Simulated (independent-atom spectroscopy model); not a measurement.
# Electron backscattering and penetration of Nd₂SbO₂

Material: Nd₂SbO₂, density 6.625 g/cm³ (from a DFT-relaxed cell). Monte Carlo simulation with 6000 electron tracks, free-atom Dirac elastic cross sections and the Joy-Luo stopping power; no straggling, secondaries or channelling.

Beam tilt 30° from the normal.

```
beam (keV)  backscatter coefficient  mean exit energy / beam energy  depth holding 99 % of tracks (nm)  median deposition depth (nm)  radius holding 90 % of exits (nm)
         2                     0.40                            0.72                                 46                            13                                 22
         5                     0.42                            0.74                                160                            46                                 86
        10                     0.43                            0.75                                470                           130                                250
```

Run: 0.69 s of CPU time on 1 thread of Intel(R) Xeon(R) Processor @ 2.60GHz (shared host), peak memory 0.87 GiB.
